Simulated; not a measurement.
TiPbO₃ (cubic perovskite)

```xyz
5
Lattice="3.9195 0.0000 0.0000 0.0000 3.9195 0.0000 0.0000 0.0000 3.9195" Properties=species:S:1:pos:R:3 pbc="T T T"
Pb     0.0000     0.0000     0.0000
Ti     1.9598     1.9598     1.9598
O      0.0000     1.9598     1.9598
O      1.9598     1.9598     0.0000
O      1.9598     0.0000     1.9598
```

This relaxed cell (volume V₀) is scaled evenly in all directions, its shape held. Symmetry pins the atoms to their sites.

Method: PBEsol (plane waves to 420 eV, PAW, scalar-relativistic). k mesh 9×9×9 (Γ-centred), Fermi-Dirac smearing 0.05 eV. The energy includes the smearing's −TS. Compression counts positive. Spin-orbit coupling is left out, though Pb is heavy. The PAW data are the program's earlier set. This is a high-temperature form of TiPbO3. TiPbO3 is run without spin polarisation. TiPbO3 was relaxed with its symmetry unable to fall. The zero of ΔE is the relaxed starting cell.

```
V (Å³/atom)  ΔE (meV/atom)
-----------  -------------
10.838                86.8
11.140                46.5
11.441                19.7
11.742            withheld
12.043                 0.0
12.344                 4.3
12.645                16.4
12.946                35.3
13.247                60.2
```

Task: Fit a third-order Birch-Murnaghan form (E₀, V₀, B₀, B₀′ free) to the given rows and predict ΔE at V = 11.742.

Result: Least squares on the 8 given rows: ΔE = E₀ + (9V₀B₀/16)·y²·[2 + (B₀′ − 4)y], y = (V₀/V)^(2/3) − 1, with V₀ = 12.044 Å³/atom, B₀ = 190.5 GPa (160.2 GPa = 1 eV/Å³; the term in eV is multiplied by 1000), B₀′ = 4.40, E₀ = 0.04 meV/atom; root-mean-square residual 0.03 meV/atom. At 11.742 the fit gives 4.8 meV/atom; the calculation gives 4.7 meV/atom, so the interpolation is off by 0.1 (+2.1 %). For the pressure the fit gives 5.1 GPa against the computed 5.1 GPa.

(Under strain, the slope of the energy per volume gives the stress and its curvature an elastic modulus.)
